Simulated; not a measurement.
**GaN: one structure**

```
CELL_PARAMETERS angstrom
      3.12461     0.00000     0.00000
     -1.56230     2.70599     0.00000
      0.00000     0.00000     7.37131
ATOMIC_POSITIONS crystal
  Ga 0.50000 0.00000 0.50000
  Ga 0.00000 0.50000 0.16667
  Ga 0.50000 0.50000 0.83333
  N  0.50000 0.00000 0.00000
  N  0.00000 0.50000 0.66667
  N  0.50000 0.50000 0.33333
```

Problem. Give the reciprocal lattice vectors (with 2π) and the volume of the Brillouin zone.

Solution. rows in 1/Å:
```
2.0109  1.1610  0.0000
0.0000  2.3220  0.0000
0.0000  0.0000  0.8524
```

Zone volume 3.980 Å⁻³.

Problem. Reduce the Γ-centred 12×12×4 Monkhorst–Pack mesh by symmetry and time reversal: how many points are left?

Solution. 57 of 576.

Relaxed structure: r2SCAN, not spin-polarised, no dispersion term. The cell is a decorated prototype, which may or may not be a known phase. By spglib and pymatgen, symprec 0.01 Å.
